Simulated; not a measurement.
Unnamed-code input:

Unnamed-code input:
```yaml
crystal:
  lattice:
    - [5.9403116681, 0.0, 0.0]
    - [0.0, 5.9403116681, 0.0]
    - [0.0, 0.0, 5.9403116681]
  atoms:
    - { symbol: W, position: [0.0, 0.0, 0.0], spin: 1.21 }
    - { symbol: W, position: [0.5, 0.5, 0.0], spin: 1.21 }
    - { symbol: W, position: [0.0, 0.5, 0.5], spin: 1.21 }
    - { symbol: W, position: [0.5, 0.0, 0.5], spin: 1.21 }
    - { symbol: S, position: [0.3572239866, 0.3572239866, 0.3572239866], spin: -0.04 }
    - { symbol: S, position: [0.8572239866, 0.1427760134, 0.6427760134], spin: -0.04 }
    - { symbol: S, position: [0.6427760134, 0.8572239866, 0.1427760134], spin: -0.04 }
    - { symbol: S, position: [0.1427760134, 0.6427760134, 0.8572239866], spin: -0.04 }
    - { symbol: S, position: [0.6427760134, 0.6427760134, 0.6427760134], spin: -0.04 }
    - { symbol: S, position: [0.1427760134, 0.8572239866, 0.3572239866], spin: -0.04 }
    - { symbol: S, position: [0.3572239866, 0.1427760134, 0.8572239866], spin: -0.04 }
    - { symbol: S, position: [0.8572239866, 0.3572239866, 0.1427760134], spin: -0.04 }
kpoints:
  mp_grid: { grid: [7, 7, 7] }
  band_path:
    path:
      - [[0.0, 0.0, 0.0], [0.0, 0.5, 0.0], [0.5, 0.5, 0.0], [0.0, 0.0, 0.0], [0.5, 0.5, 0.5], [0.0, 0.5, 0.0]]  # Γ-X-M-Γ-R-X
      - [[0.5, 0.5, 0.5], [0.5, 0.5, 0.0], [0.5, 0.0, 0.0]]  # R-M-X_1
    npoints: 16
basis: { xc_grid: 2 }
hamiltonian:
  xc: pbe
  pseudopotentials: { paw: { folder: ./paw }, kind: paw }
magnetization: { spin_polarized: true }
scf:
  n_extra_bands: 27
  convergence: { dr2_threshold: 0.0000000001 }
  occupations: { method: gaussian, width: 0.05 }
checkpoint: { write: metal.run }
output:
  forces: true
  stress: true
  eigenvalues: true
  cutoff_correction: 700 eV
  dos:
    e_range: [-15.0, 12.0]
    de: 0.05
    nscf_kmesh: { grid: [11, 11, 11] }
    projected: { site_lists: { cell: [S, W] } }
```

Output (shortened):

```
Pseudopotentials: kind: paw
Pseudopotential: W, paw, valence charge 14
Pseudopotential: S, paw, valence charge 6
Functional definition: PBE
Crystal: 12 atoms, lattice volume = 209.618 Å³
Basis set: ecut = 420 eV, 4067 PW (Γ), exchange–correlation on 80×80×80 points (8 copies of the dense FFT grid, shifted against one another)
Bands: 79, of which v1, the nominal top of the filled ones, is band 52 counted from 1 (51 counted from 0)
Symmetry: 24 space group operations
Space group: Pa-3 (ITA 205), of the structure as read, at distance tolerance 5.9e-5 Å
k-points: 24 of 343
Initial density: superposition of atomic densities (chi_scale 0.1, normalization cell)
Starting moments: Σ|m| = 5.16 μB on 12 of 12 sites
Initial wavefunctions: pseudopotential atomic-orbital guess
Eigensolver: davidson
Functional: x = pbe(κ = 0.804, μ = 0.2195149727645171), c = pbe(β = 0.06672455060314922)
iter 1 solved again at ethr=1.86e-3 eV; its pass at ethr=3.10e-3 eV (dr2=1.93e0 eV) is discarded
SCF iter   1: F=—  HF=-48756.318445 eV  |F-HF|=—  |Δ(HF+E_count)|=         —  Δρ=2.40e-2 (↑2.40e-2 ↓1.99e-2)  dr2=1.95e0  dr2_m=2.60e-1  M=2.549 μB ∫|m|=2.882 μB  β_m=0.30  ethr=1.86e-3  ⟨swp⟩=4.0  Hψ=22854  notcnv=0
Mixer restart at iter 1: flushing history
all-band conjugate gradients solve this SCF's bands
preconditioner: auto → Kerker (q_TF=auto, 2.427 Å⁻¹)
spin=Collinear: Kerker preconditioning applied to the charge; magnetization (m = ρ↑ − ρ↓) channel mixes plain (no charge-response kernel on spin).
SCF iter   2: F=—  HF=-48758.676473 eV  |F-HF|=—  |Δ(HF+E_count)|=    2.36e0  Δρ=1.77e-2 (↑1.77e-2 ↓1.51e-2)  dr2=1.29e0  dr2_m=1.07e-1  M=2.944 μB ∫|m|=3.263 μB  β_m=0.65  ethr=1.86e-3  ⟨swp⟩=1.0  Hψ=3840  notcnv=0
SCF iter   3: F=—  HF=-48761.999349 eV  |F-HF|=—  |Δ(HF+E_count)|=    3.32e0  Δρ=6.43e-3 (↑4.80e-3 ↓6.43e-3)  dr2=1.34e-1  dr2_m=3.87e-2  M=4.157 μB ∫|m|=4.549 μB  β_m=0.82  ethr=1.24e-3  ⟨swp⟩=4.1  Hψ=8506  notcnv=0  defer=71
SCF iter   4: F=—  HF=-48762.012281 eV  |F-HF|=—  |Δ(HF+E_count)|=   1.29e-2  Δρ=2.19e-3 (↑2.19e-3 ↓1.88e-3)  dr2=4.23e-3  dr2_m=6.76e-3  M=4.469 μB ∫|m|=4.975 μB  β_m=0.91  ethr=1.29e-4  ⟨swp⟩=2.4  Hψ=6358  notcnv=0  defer=887
SCF iter   5: F=—  HF=-48762.019688 eV  |F-HF|=—  |Δ(HF+E_count)|=   7.41e-3  Δρ=9.30e-4 (↑9.30e-4 ↓4.03e-4)  dr2=2.05e-3  dr2_m=7.16e-4  M=4.588 μB ∫|m|=5.156 μB  β_m=0.96  ethr=4.07e-6  ⟨swp⟩=2.3  Hψ=6472  notcnv=0  defer=889
SCF iter   6: F=—  HF=-48762.019687 eV  |F-HF|=—  |Δ(HF+E_count)|=   1.01e-6  Δρ=2.80e-4 (↑1.63e-4 ↓2.80e-4)  dr2=3.73e-4  dr2_m=4.13e-5  M=4.634 μB ∫|m|=5.228 μB  β_m=0.98  ethr=1.97e-6  ⟨swp⟩=2.0  Hψ=5815  notcnv=0  defer=902
SCF iter   7: F=—  HF=-48762.019858 eV  |F-HF|=—  |Δ(HF+E_count)|=   1.71e-4  Δρ=9.25e-5 (↑3.80e-5 ↓9.25e-5)  dr2=3.99e-5  dr2_m=4.10e-6  M=4.646 μB ∫|m|=5.247 μB  β_m=0.99  ethr=3.59e-7  ⟨swp⟩=2.4  Hψ=5722  notcnv=0  defer=902
SCF iter   8: F=—  HF=-48762.019861 eV  |F-HF|=—  |Δ(HF+E_count)|=   2.63e-6  Δρ=1.47e-5 (↑1.09e-5 ↓1.47e-5)  dr2=4.69e-7  dr2_m=2.24e-7  M=4.650 μB ∫|m|=5.254 μB  β_m=0.99  ethr=3.84e-8  ⟨swp⟩=2.1  Hψ=5482  notcnv=0  defer=902
SCF iter  12: F=-48762.019861 eV  HF=-48762.019861 eV  |F-HF|=7.28e-12  |Δ(HF+E_count)|=  1.46e-11  Δρ=2.30e-8 (↑2.26e-8 ↓2.30e-8)  dr2=6.79e-12  dr2_m=1.25e-13  M=4.651 μB ∫|m|=5.256 μB  ethr=1.00e-12  ⟨swp⟩=11.6  Hψ=21190  notcnv=0
SCF 1 converged in 12 iterations: F = -48762.019861 eV  dr2 = 6.79e-12
NSCF: frozen V_eff on 114 k-points
NSCF: frozen V_eff on 76 k-points
SCF converged after 12 iterations
Magnetization: 4.6513 μB (54.3256 up, 49.6744 down)
Absolute magnetization: 5.2591 μB (∫|ρ↑−ρ↓|, with the PAW one-centre terms)
Spin contamination: 0.0948 ħ² per cell (⟨S²⟩ above its minimum at these occupations)
Per-site moments (μB) at R_I (Å): [(0.7383464463638955, 1.005488462017738), (0.7383464463638953, 1.005488462017738), (0.7383464463638948, 1.005488462017738), (0.7383464463638953, 1.005488462017738), (-0.018434578696951726, 1.005488462017738), (-0.018434578696951857, 1.005488462017738), (-0.018434578696951778, 1.005488462017738), (-0.018434578696951687, 1.005488462017738), (-0.018434578696951715, 1.005488462017738), (-0.01843457869695179, 1.005488462017738), (-0.018434578696951743, 1.005488462017738), (-0.018434578696951708, 1.005488462017738)]
Free energy (F): -48762.019861 eV
Harris-Foulkes:  -48762.019861 eV  (|F-HF|=7.28e-12)
Internal energy: -48762.011117 eV  (E = F + TS)
E sigma→0 (E₀):  -48762.015489 eV
Entropy (-TS):   -0.008744 eV (-0.729 meV/atom)
Estimated correction to a cutoff of 700 eV: -0.011550 eV
Fermi energy:    11.828993 eV
--- Per-component energies (eV) ---
  E_band       = -692.099591
  E_kinetic    = 2532.717923
  E_local      = -4603.330228  (includes V_loc(G=0)·N_el)
  E_nonlocal   = 174.286508
  E_hartree    = 1756.228935
  E_xc         = -1778.583625
  E_vxc        = -1583.122701  (∫ρ·V_xc dr)
  E_paw        = -39178.727352  (= ΣΔE_a)
  E_vpaw       = -725.109710  (= ΣTr[D̂ρ^β])
  E_aug_tail   = 0.000614  (compensation charges beyond the density's cutoff)
  E_ewald      = -7664.603892
  E_smearing   = -0.008744  (= −TS)
  E_closure    =  0.000000  (closes the sum)
  Σ components = -48762.019861   (vs F -48762.019861, Δ=0.00e0)
  [band-id]    e_kinetic+e_local+e_nonlocal+2·e_hartree+e_vxc+e_vpaw+e_augmentation_tail = -692.099725   (vs E_band -692.099591, Δ=-1.34e-4)
--- Forces (eV/Å), atoms counted from 1 ---
  atom   1  W      0.00000000     0.00000000     0.00000000
  atom   2  W      0.00000000     0.00000000     0.00000000
  atom   3  W      0.00000000     0.00000000     0.00000000
  atom   4  W      0.00000000     0.00000000     0.00000000
  atom   5  S      0.00001346     0.00001346     0.00001346
  atom   6  S      0.00001346    -0.00001346    -0.00001346
  atom   7  S     -0.00001346     0.00001346    -0.00001346
  atom   8  S     -0.00001346    -0.00001346     0.00001346
  atom   9  S     -0.00001346    -0.00001346    -0.00001346
  atom  10  S     -0.00001346     0.00001346     0.00001346
  atom  11  S      0.00001346    -0.00001346     0.00001346
  atom  12  S      0.00001346     0.00001346    -0.00001346
  max |Σ_I F_I| component: 1.39e-17 eV/Å
--- Stress (GPa, compression-positive) ---
       -0.000327       0.000000       0.000000
        0.000000      -0.000327       0.000000
        0.000000       0.000000      -0.000327
  P = ⅓ Tr σ = -0.0003 GPa (-0.003 kbar)
  The stress holds the Pulay correction. Without it, at fixed plane waves, as pw.x and ABINIT print it: P = -0.0478 GPa
  The stress includes an estimate of the error left by incomplete SCF convergence (largest component 0.0000 GPa).
--- Band table (eV; the first three rows and the last of 48) ---
  k-point 0 ↑: bands = ["-62.6727", "-62.6723", "-62.6723", "-62.6723", "-26.9974", "-26.9963", "-26.9963", "-26.9963", "-26.9706", "-26.9706", "-26.9706", "-26.9606", "-26.9606", "-26.9561", "-26.9561", "-26.9561", "-3.3562", "-1.5311", "-1.5311", "-1.5311", "-0.8834", "-0.8834", "-0.8834", "0.1534", "5.0412", "5.0412", "5.0412", "6.0097", "6.0097", "6.0097", "6.9503", "6.9503", "6.9503", "7.0895", "7.0895", "7.5835", "7.5835", "7.6409", "7.6409", "7.6409", "9.7606", "9.8799", "9.9767", "9.9767", "9.9767", "10.4718", "10.4718", "10.4718", "11.1928", "11.1928", "11.4941", "11.4941", "11.4941", "11.7496", "11.9353", "11.9353", "11.9353", "12.9500", "12.9500", "12.9500", "14.5551", "14.5551", "14.5551", "17.2220", "17.4328", "17.4328", "17.4328", "17.4665", "17.4665", "17.8302", "17.8302", "17.8302", "18.6987", "18.6987", "18.6987", "19.9877", "20.0014", "20.0014", "20.0014"]
  k-point 1 ↑: bands = ["-62.6727", "-62.6723", "-62.6723", "-62.6723", "-26.9972", "-26.9962", "-26.9960", "-26.9959", "-26.9705", "-26.9702", "-26.9701", "-26.9612", "-26.9604", "-26.9569", "-26.9567", "-26.9564", "-3.2846", "-1.6360", "-1.5054", "-1.4862", "-0.9091", "-0.8885", "-0.8871", "0.0546", "5.0392", "5.1076", "5.2765", "6.0088", "6.0105", "6.1425", "6.5423", "6.7051", "6.8764", "7.0773", "7.1209", "7.3427", "7.4952", "7.8663", "8.1204", "8.1424", "9.4498", "9.5149", "9.6178", "9.7280", "10.0577", "10.7556", "10.7985", "10.8108", "10.8433", "11.2380", "11.3085", "11.5045", "11.5606", "11.6797", "11.8009", "12.0711", "12.2366", "12.9162", "13.0090", "13.1483", "14.5211", "14.5585", "14.5941", "16.8439", "17.1156", "17.1379", "17.2666", "17.2949", "17.4218", "17.8163", "18.0290", "18.1868", "18.5774", "18.9168", "18.9946", "19.0886", "19.9306", "20.0247", "20.0764"]
  k-point 2 ↑: bands = ["-62.6726", "-62.6724", "-62.6723", "-62.6723", "-26.9968", "-26.9960", "-26.9952", "-26.9950", "-26.9700", "-26.9691", "-26.9690", "-26.9628", "-26.9599", "-26.9589", "-26.9582", "-26.9571", "-3.0758", "-1.9382", "-1.4377", "-1.3799", "-0.9352", "-0.8982", "-0.8803", "-0.1978", "5.0431", "5.2834", "5.7891", "5.8059", "6.1638", "6.3466", "6.4146", "6.4486", "6.7287", "6.8238", "7.0304", "7.2293", "7.6701", "8.2629", "8.6157", "8.6515", "9.0033", "9.1278", "9.1470", "9.2872", "9.7484", "10.6366", "10.8275", "11.0606", "11.2622", "11.2713", "11.3255", "11.3711", "11.6009", "11.8138", "11.8807", "12.3046", "12.5676", "12.8244", "13.0029", "13.2568", "14.6344", "14.7172", "14.7865", "16.0566", "16.5586", "16.6802", "16.7654", "16.9384", "17.6270", "17.7683", "18.0429", "18.3726", "18.5079", "18.7956", "18.8328", "19.7564", "19.8686", "20.1083", "20.3439"]
  k-point 23 ↓: bands = ["-62.2312", "-62.2311", "-62.2311", "-62.2311", "-26.4624", "-26.4619", "-26.4619", "-26.4616", "-26.4474", "-26.4474", "-26.4468", "-26.4468", "-26.2185", "-26.2183", "-26.2183", "-26.2183", "-1.7842", "-1.5690", "-1.5134", "-1.5134", "-1.3114", "-1.3114", "-1.2234", "-1.1248", "5.4853", "5.4935", "5.4935", "5.5883", "6.7185", "6.7185", "6.8573", "6.8573", "7.6199", "7.8536", "7.9437", "7.9437", "8.6430", "8.6430", "8.8595", "8.8595", "9.1082", "9.4115", "9.4115", "9.5972", "9.6703", "9.8125", "9.8125", "10.1055", "11.1077", "11.1077", "11.2856", "11.2856", "12.2763", "12.3687", "12.3692", "12.3692", "14.4493", "14.5335", "14.5335", "14.5759", "15.1274", "15.2045", "15.2484", "15.2484", "17.1671", "17.1671", "17.4132", "17.4132", "18.3966", "18.7814", "18.7814", "18.8864", "19.7365", "19.7365", "19.9575", "20.3734", "20.3734", "20.4748", "20.5831"]
  band table: 79 of 79 bands, residual norms ≤ 1.0e-3 eV
```

Cost: about 5 core-minutes (a rough figure) on shared cores.

The start of the workflow was typed in or built on a structure type; neither database checked (COD, Materials Project) lists it. It is not the phase usual at ambient conditions (space group No. 194). Symmetry was held in the PBE relaxation; its stability against distortions is not shown here. The final state is ferromagnetic, chosen from 2 collinear starts compared on coarse meshes (ties went to the first, and starts can fall back to one state), not a proven ground state. No Hubbard U is applied. Spin–orbit coupling is left out wherever it is not named.

Potentials: the earlier of the program's two PAW sets.

The unnamed code is a plane-wave DFT program.
